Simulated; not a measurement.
Cs (bcc (W type), space group No. 229) under volume change, PBEsol (plane waves, PAW), scaled uniformly.

```tsv
V (Å³/atom)	E − E(relaxed) (meV/atom)	P (GPa)
98.849	6.3	0.22
102.108	?	?
105.367	?	?
108.625	0.0	0.00
111.884	0.6	-0.06
115.143	2.3	-0.11
118.402	4.9	-0.15
```

**Question.** Fill in the missing entries.

**Answer.** 
- 102.108, E − E(relaxed) (meV/atom): 2.7
- 102.108, P (GPa): 0.14
- 105.367, E − E(relaxed) (meV/atom): 0.6
- 105.367, P (GPa): 0.06

**Question.** What does a third-order Birch–Murnaghan fit give for V₀, B₀ and B′?

**Answer.** V₀ = 108.63 Å³/atom, B₀ = 2.0 GPa, B′ = 3.1.

Space group Im-3m (bcc (W type)). The cell was relaxed with PBEsol under the symmetry of its start. Scalar-relativistic: spin–orbit coupling is off unless named, which matters more the heavier the elements.

Potentials: the earlier of the program's two PAW sets. The files were generated under PBE; for other functionals the program regenerates the frozen cores, and for LDA and PBEsol the local potential too.
